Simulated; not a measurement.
The relaxed structure here is a generated cell of MoS2: the first start was made by placing the elements on the sites of a structure type, and the end was not matched to a known phase here, so it may be hypothetical. Known forms of MoS2 include space group No. 160, 194.

The end point of a relaxation of MoS$_{2}$. Space group Pn-3m (No. 224), AFLOW prototype A2B_cP6_224_b_a (C3, as in Cu2O). Computed with PBE (plane waves to 420 eV, PAW, scalar-relativistic).

```xyz
6
Lattice="5.1631 0.0000 0.0000 0.0000 5.1631 0.0000 0.0000 0.0000 5.1631" Properties=species:S:1:pos:R:3 pbc="T T T"
S      3.8724     3.8724     3.8724
S      3.8724     1.2908     1.2908
S      1.2908     3.8724     1.2908
S      1.2908     1.2908     3.8724
Mo     0.0000     0.0000     0.0000
Mo     2.5816     2.5816     2.5816
```

```yaml
volume_per_atom: 22.94 Å³
band_gap: zero (metallic)
Density of states at the Fermi level: about 0.58 states/eV/atom (0.05 eV Fermi–Dirac broadening, 9×9×9 k-mesh)
shortest_distances: Mo–S 2.24 Å
k-mesh: 9×9×9
```

Band energies at high-symmetry points (eV from the Fermi level; labels of this space group; no spin-orbit coupling), from −5 eV up to 1.7 eV:

| point | energies |
|---|---|
| Γ | -4.88 -4.88 -4.88 -1.92 -1.92 -1.92 -1.65 -1.65 -1.65 -1.27 -1.27 -0.92 -0.92 -0.92 |
| X | -4.85 -4.85 -4.15 -4.15 -3.83 -3.83 -2.24 -2.24 -2.09 -2.09 -0.38 -0.38 1.07 1.07 1.22 1.22 |
| M | -4.78 -4.78 -4.22 -4.22 -3.91 -3.91 -2.78 -2.78 -2.16 -2.16 -0.37 -0.37 1.23 1.23 1.41 1.41 |
| R | -4.99 -4.99 -4.99 -4.22 -4.22 -4.22 -3.27 -3.27 -1.20 -1.20 -1.12 -1.12 -1.12 -0.13 -0.13 -0.13 |

The calculation was run without spin polarisation, so it can't tell whether a magnetic state lies lower.

The run could not lose the symmetry of its start, so the end can be a saddle point.

All atoms sit on sites fixed by symmetry, so only the cell could relax.
